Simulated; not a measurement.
InPS₄ in space group I-4 (No. 82; S on 8g, In on 2a, P on 2d), PBE (plane waves, PAW). The conduction-band minimum lies at Γ, with 1 equivalent valley. Second derivatives d²E/dk² of the lowest band at one valley (eV·Å²), along Cartesian directions:

| direction | d²E/dk² |
|---|---|
| [100] | 19.41 |
| [010] | 19.41 |
| [001] | 16.62 |
| [110] | 19.40 |
| [101] | 18.00 |
| [011] | 18.00 |

Task: Find the principal effective masses, the density-of-states mass and the conductivity mass.

Result: Off-diagonal terms follow from H_xy = H[110] − (H_xx + H_yy)/2, and m*/mₑ = 7.620 eV·Å² over each eigenvalue: 0.39, 0.39, 0.46. One valley's DOS mass (m₁m₂m₃)^(1/3) = 0.41, conductivity mass 3/(Σ 1/mᵢ) = 0.41 mₑ.

Task: What effective density of states Nc follows at 300 K for parabolic valleys?

Result: Nc = 2.509e19 × 1 × (0.41)^(3/2) ≈ 6.6e18 cm⁻³.

The workflow started from an entry of the Crystallography Open Database (COD). Whether it is the stable phase at ambient conditions was not checked. The PBE relaxation kept the symmetry of its start; its stability against distortions is not shown here. Spin–orbit coupling is left out wherever it is not named.

Potentials: the later of the program's two PAW sets.

Edges and masses are those of Kohn–Sham bands, whose gap is no quasiparticle gap.
